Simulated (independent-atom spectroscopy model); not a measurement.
## X-ray reflectivity of Ru / LiF / WSe₂ / V / Si

Calculated: specular X-ray reflectivity by Parratt recursion with Névot-Croce roughness and Henke factors; no beam divergence or background; θ is the grazing angle of incidence, not 2θ. Photon energy 8047.8 eV; layers from the top.

```
layer  density (g/cm³)  thickness (nm)  roughness of its top (nm)
   Ru            10.77            3.57                       0.58
  LiF             2.32            1.75                       0.58
 WSe₂             8.76            3.48                       0.46
    V             5.45            1.74                       0.58
   Si             2.33       substrate                       0.19
```

(θ (°), log₁₀ R): (0.100, -0.02), (0.150, -0.03), (0.200, -0.04), (0.250, -0.08), (0.300, -0.14), (0.350, -0.25), (0.400, -0.47), (0.450, -0.87), (0.500, -1.46), (0.550, -1.65), (0.600, -1.42), (0.650, -1.30), (0.700, -1.29), (0.750, -1.37), (0.800, -1.50), (0.850, -1.68), (0.900, -1.90), (0.950, -2.14), (1.000, -2.36), (1.050, -2.55), (1.100, -2.73), (1.150, -2.93), (1.200, -3.21), (1.250, -3.58), (1.300, -3.94), (1.350, -3.90), (1.400, -3.68), (1.450, -3.55), (1.500, -3.52), (1.550, -3.57), (1.600, -3.68), (1.650, -3.79), (1.700, -3.86), (1.750, -3.87), (1.800, -3.84), (1.850, -3.85), (1.900, -3.90), (1.950, -4.03), (2.000, -4.23), (2.050, -4.56), (2.100, -5.06), (2.150, -5.65), (2.200, -5.40), (2.250, -5.07), (2.300, -4.95), (2.350, -4.97), (2.400, -5.12), (2.450, -5.41), (2.500, -5.91), (2.550, -6.38)

The reflectivity stays below one half from 0.4° on. Away from its ends the grid shows 4 minima deeper than 0.02 in log₁₀ R, and log₁₀ R is -6.4 at 2.55°.
